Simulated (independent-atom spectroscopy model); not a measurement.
Simulated: specular X-ray reflectivity by Parratt recursion with Névot-Croce roughness and Henke factors; no beam divergence or background; θ is the grazing angle of incidence, not 2θ. Photon energy 10000 eV (λ = 1.2398 Å).

Task: A film of W lies on SrTiO₃ (density 5.12 g/cm³, roughness 0.31 nm). What thickness, density and surface roughness give this curve?

(θ (°), log₁₀ R): (0.100, -0.01), (0.150, -0.02), (0.200, -0.03), (0.250, -0.05), (0.300, -0.07), (0.350, -0.11), (0.400, -0.25), (0.450, -0.88), (0.500, -1.50), (0.550, -1.20), (0.600, -1.53), (0.650, -2.52), (0.700, -2.30), (0.750, -1.98), (0.800, -2.13), (0.850, -2.74), (0.900, -3.65), (0.950, -2.78), (1.000, -2.62), (1.050, -2.84), (1.100, -3.57), (1.150, -4.26), (1.200, -3.33), (1.250, -3.18), (1.300, -3.40), (1.350, -4.13), (1.400, -4.97), (1.450, -3.87), (1.500, -3.69), (1.550, -3.87), (1.600, -4.50), (1.650, -5.55), (1.700, -4.41), (1.750, -4.18), (1.800, -4.30), (1.850, -4.79), (1.900, -5.61), (1.950, -4.93), (2.000, -4.66), (2.050, -4.72)

Result: The curve was made with thickness 13.4 nm, density 16.85 g/cm³ and roughness 0.54 nm. In a fit the fringe spacing fixes the thickness, the fringe contrast, and the critical angle where the film's is the higher one, the density, and the decay at high angle the roughness. Three successive clear minima on this grid, from 1.4° to 1.9°, give λ/(2Δsin θ) ≈ 14 nm without a refraction correction.
